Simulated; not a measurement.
## Layers for a solidly mounted resonator

An acoustic mirror alternates quarter-wave layers of high and low impedance; the larger the ratio, the fewer layers.

bcc W serves as the reference. Each row is paired with the reference. Frequency 5 GHz, 4 pairs, polycrystalline averages.

Where the numbers come from: density: LDA, relaxed cell; longitudinal speed: LDA, elastic tensor, Hill average.

The figures follow from the printed values by these rules: Z = ρ v_l; layer = v_l/4f; ratio = larger Z over smaller Z; isolation ≈ 20 × 4 × log₁₀(ratio), up to a constant set by the substrate.

| crystal | density (g/cm³) | v_l (km/s) | impedance (MRayl) | quarter wave (nm) | impedance ratio | isolation (dB) |
|---|---|---|---|---|---|---|
| hcp Ru | 12.82 | 7.21 | 92.43 | 361 | 1.125 | 4 |
| fcc Au | 19.75 | 3.41 | 67.35 | 171 | 1.543 | 15 |
| dhcp Al | 2.82 | 6.65 | 18.75 | 333 | 5.544 | 60 |
| Be2C (Fm-3m) | 2.57 | 14.64 | 37.62 | 732 | 2.763 | 35 |
| fcc Cu | 9.69 | 5.32 | 51.55 | 266 | 2.016 | 24 |
| MoP (P-6m2) | 7.57 | 7.67 | 58.06 | 384 | 1.790 | 20 |
| bcc W, reference | 19.80 | 5.25 | 103.95 | 263 | 1.000 | 0 |
| TiAl3 (I4/mmm) | 3.53 | 8.33 | 29.40 | 417 | 3.536 | 44 |
| Ti (P6/mmm, hP3) | 5.02 | 6.42 | 32.23 | 321 | 3.225 | 41 |
| bcc Ta | 17.46 | 4.20 | 73.33 | 210 | 1.418 | 12 |
| fcc Pd | 12.49 | 5.00 | 62.45 | 250 | 1.665 | 18 |
| NbCd3 (Cu3Au type) | 9.75 | 4.56 | 44.46 | 228 | 2.338 | 30 |
| Cr2AlC (P6₃/mmc) | 5.64 | 8.54 | 48.17 | 427 | 2.158 | 27 |
| 6H-SiC | 3.28 | 12.18 | 39.95 | 609 | 2.602 | 33 |

Model phases, started by placing the elements on a structure type or from a typed cell, with no claim that they are known: 6H-SiC. Runs started from generated or typed cells of the structure named: hcp Ru; fcc Au; fcc Cu; MoP; bcc W; TiAl3; bcc Ta; fcc Pd. Whether these are the forms stable at ambient conditions was not checked: NbCd3 (Cu3Au type). No claim is made that these are known or stable phases: dhcp Al; Ti (P6/mmm, hP3). Known as high-pressure phases, here at zero pressure: Ti (P6/mmm, hP3). Run without spin polarisation: Cr2AlC. Spin–orbit coupling is left out unless named.

Arithmetic for Cr2AlC:

Z = 5.64 × 8.54 = 48.17 MRayl; quarter wave: 8.54 km/s/(4 × 5 GHz) = 427 nm; impedance ratio: larger of 48.17/103.95 and its inverse = 2.158; isolation: 20 × 4 × log₁₀(2.158) = 27 dB.

By impedance ratio (highest first): dhcp Al (5.544 ± 0.35), TiAl3 (3.536 ± 0.23) ≈ Ti (P6/mmm, hP3) (3.225 ± 0.21), Be2C (2.763 ± 0.18) ≈ 6H-SiC (2.602 ± 0.17), NbCd3 (Cu3Au type) (2.338 ± 0.15) ≈ Cr2AlC (2.158 ± 0.14) ≈ fcc Cu (2.016 ± 0.13), MoP (1.790 ± 0.11) ≈ fcc Pd (1.665 ± 0.11) ≈ fcc Au (1.543 ± 0.099) ≈ bcc Ta (1.418 ± 0.091), hcp Ru (1.125 ± 0.072). The ± follows from allowances picked for this note (density 4 %, longitudinal speed 5 %), carried to first order and added in quadrature, each row's own inputs moving alone; ≈ joins neighbours closer than their two ± added in quadrature. At the edge of that rule, so that a last digit could turn the call: Ti (P6/mmm, hP3) and TiAl3.

Sputtered films are textured or amorphous and softer than these crystals; shear waves need a mirror of their own. Where several phases of a formula are at hand, those over 0.1 eV/atom above the lowest were not drawn (by r²SCAN where it compared them, else by the largest value; a layered or molecular lowest phase counts only with a dispersion term); other phases could lie lower still. Rows are a sample by related chemistry or structure, familiar materials first, kept where one row at least reaches a ratio of 2.5. Limits of the draw: impedance over 8 MRayl; for moduli and speeds, an anisotropy index under 2.5, no layered crystals; no unfamiliar magnets, and cubic perovskites only if shown or known to be stable. As a rule kept out of such tables: 4f compounds, open-shell compounds run without a Hubbard term, cells found unstable in the tests at hand, cells close to a higher symmetry, and runs set to a pressure or over 12 % in volume from the crystal's fullest run.
